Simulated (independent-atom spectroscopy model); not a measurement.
**X-ray reflectivity of Co / Si**

Model calculation of the specular X-ray reflectivity by Parratt recursion with Névot-Croce roughness and Henke factors; no beam divergence or background; θ is the grazing angle of incidence, not 2θ. Photon energy 8047.8 eV; layers from the top.

| layer | density (g/cm³) | thickness (nm) | roughness of its top (nm) |
| --- | --- | --- | --- |
| Co | 8.64 | 2 | 0.67 |
| Si | 2.33 | substrate | 0.67 |

(θ (°), log₁₀ R): (0.100, -0.04), (0.150, -0.07), (0.200, -0.11), (0.250, -0.62), (0.300, -0.93), (0.350, -1.13), (0.400, -1.30), (0.450, -1.44), (0.500, -1.57), (0.550, -1.70), (0.600, -1.81), (0.650, -1.93), (0.700, -2.04), (0.750, -2.15), (0.800, -2.26), (0.850, -2.37), (0.900, -2.48), (0.950, -2.60), (1.000, -2.71), (1.050, -2.83), (1.100, -2.94), (1.150, -3.07), (1.200, -3.19), (1.250, -3.32), (1.300, -3.45), (1.350, -3.58), (1.400, -3.72), (1.450, -3.86), (1.500, -4.01), (1.550, -4.16), (1.600, -4.32), (1.650, -4.48), (1.700, -4.65), (1.750, -4.83), (1.800, -5.02), (1.850, -5.22), (1.900, -5.43), (1.950, -5.65), (2.000, -5.89), (2.050, -6.15), (2.100, -6.42), (2.150, -6.71), (2.200, -6.98), (2.250, -7.18), (2.300, -7.28), (2.350, -7.29), (2.400, -7.26), (2.450, -7.24), (2.500, -7.24), (2.550, -7.25), (2.600, -7.28), (2.650, -7.32), (2.700, -7.37), (2.750, -7.44), (2.800, -7.52), (2.850, -7.61), (2.900, -7.70), (2.950, -7.81), (3.000, -7.92), (3.050, -8.03)

The reflectivity stays below one half from 0.25° on. Away from its ends the grid shows 1 minimum deeper than 0.02 in log₁₀ R, and log₁₀ R is -8.0 at 3.05°.
